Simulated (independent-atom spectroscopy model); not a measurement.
# X-ray reflectivity of Ru / Ga₂O₃ / MgO

Calculated: specular X-ray reflectivity by Parratt recursion with Névot-Croce roughness and Henke factors; no beam divergence or background; θ is the grazing angle of incidence, not 2θ. Photon energy 8047.8 eV; layers from the top.

| layer | density (g/cm³) | thickness (nm) | roughness of its top (nm) |
| --- | --- | --- | --- |
| Ru | 11.62 | 5.46 | 0.43 |
| Ga₂O₃ | 5.83 | 43.8 | 0.85 |
| MgO | 3.58 | substrate | 0.92 |

(θ (°), log₁₀ R): (0.070, -0.01), (0.090, -0.01), (0.110, -0.02), (0.130, -0.02), (0.150, -0.02), (0.170, -0.03), (0.190, -0.03), (0.210, -0.04), (0.230, -0.04), (0.250, -0.05), (0.270, -0.05), (0.290, -0.06), (0.310, -0.07), (0.330, -0.10), (0.350, -0.18), (0.370, -0.26), (0.390, -0.29), (0.410, -0.34), (0.430, -0.46), (0.450, -0.45), (0.470, -0.52), (0.490, -0.65), (0.510, -0.68), (0.530, -0.71), (0.550, -0.84), (0.570, -0.95), (0.590, -0.97), (0.610, -1.04), (0.630, -1.20), (0.650, -1.31), (0.670, -1.33), (0.690, -1.43), (0.710, -1.62), (0.730, -1.74), (0.750, -1.76), (0.770, -1.87), (0.790, -2.09), (0.810, -2.24), (0.830, -2.24), (0.850, -2.35), (0.870, -2.59), (0.890, -2.71), (0.910, -2.64), (0.930, -2.70), (0.950, -2.88), (0.970, -2.89), (0.990, -2.77), (1.010, -2.77), (1.030, -2.87), (1.050, -2.87)

The reflectivity stays below one half from 0.41° on. Away from its ends the grid shows 2 minima deeper than 0.02 in log₁₀ R, and log₁₀ R is -2.9 at 1.05°.
